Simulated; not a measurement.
ZrAs₄Ge₂:
```
CELL_PARAMETERS angstrom
      3.86357     0.00000     0.00000
     -1.93179     3.34595     0.00000
      0.00000     0.00000    47.00000
ATOMIC_POSITIONS crystal
  As 0.33333 0.66667 0.39190
  Ge 0.66667 0.33333 0.41547
  As 0.66667 0.33333 0.46701
  Zr 0.00000 0.00000 0.50000
  As 0.33333 0.66667 0.53299
  Ge 0.33333 0.66667 0.58453
  As 0.66667 0.33333 0.60810
```
The layer is periodic in x and y and isolated along z.

Relaxed with PBE.

Question: Tabulate the total density of states from PBE (plane waves, PAW).

Answer: States/eV per cell of 7 atoms, means over 0.25 eV bins, energy of the bin centre from the Fermi level.

```
E (eV)  total
------  -----
-7.85    1.77
-7.60    1.43
-7.35    1.28
-7.10    1.26
-6.85    1.95
-6.60    1.06
-6.35    0.56
-6.10    0.70
-5.85    0.31
-5.60    0.00
-5.35    0.00
-5.10    0.00
-4.85    0.00
-4.60    2.52
-4.35    3.45
-4.10    4.99
-3.85    4.30
-3.60    5.20
-3.35    5.09
-3.10    4.60
-2.85    4.79
-2.60    4.64
-2.35    5.27
-2.10    6.69
-1.85    7.45
-1.60    5.30
-1.35    6.76
-1.10    3.14
-0.85    1.44
-0.60    1.59
-0.35    1.48
-0.10    1.48
0.15     1.95
0.40     3.05
0.65     2.44
0.90     1.62
1.15     3.84
1.40     3.52
1.65     5.42
1.90     5.30
2.15     4.16
2.40     5.59
2.65     6.72
2.90     5.48
3.15     4.65
3.40     5.61
3.65     4.71
3.90     4.11
4.15     4.81
4.40     4.82
```

Space group P-3m1 (MA2Z4 (octahedral core, outer Z over the far inner Z)-type). The layer was typed in or built on a layer type; whether it exists free-standing was not checked. The PBE relaxation kept the symmetry of its start; whether a distortion lowers the energy is not shown. The run is not spin-polarised. Scalar-relativistic: spin–orbit coupling is off unless named, which matters more the heavier the elements.

Potentials: the later of the program's two PAW sets.
